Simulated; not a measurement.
CdO (rock salt, space group No. 225), a = b = c = 4.708 Å, α = β = γ = 90.00°; the cell used has 2 atoms.

Relaxed with r²SCAN. The unnamed program at the r²SCAN level (PAW) gives a gap of 0.08 eV.

Q: What gap does HSE06 give on the same cell (PAW)?

A: 0.89 eV, 0.81 eV more. The hybrid was solved on a coarser mesh and at special points; its gap is the smallest among all of these.

```tsv
k	v1 r²SCAN	c1 r²SCAN	v1 HSE06	c1 HSE06
Γ	-1.36	0.08	-1.36	0.89
X	-2.31	4.58	(withheld)	(withheld)
L	0.00	5.06	(withheld)	(withheld)
W	-1.81	6.68	(withheld)	(withheld)
K	-1.26	6.13	(withheld)	(withheld)
```

Q: Top valence (v1) and lowest conduction level (c1) in eV from each method's valence maximum (which need not be a listed point): supply the withheld HSE06 values.

A: 
- K, v1 HSE06: -1.34
- K, c1 HSE06: 7.22
- X, v1 HSE06: -2.42
- X, c1 HSE06: 5.61
- L, v1 HSE06: 0.00
- L, c1 HSE06: 5.87
- W, v1 HSE06: -1.91
- W, c1 HSE06: 7.83

Cost on shared cores: the r²SCAN run (SCF on a 10×10×10 mesh, then bands and DOS) roughly 11 core-seconds, the HSE06 run (SCF on 8×8×8, then a few points) about 70 core-seconds (a rough figure); the tasks are unlike.

Space group Fm-3m (rock salt). The cell was relaxed with r²SCAN under the symmetry of its start; phonons on a q-mesh show no instability. Spin–orbit coupling is left out wherever it is not named.

Potentials: the earlier of the program's two PAW sets.
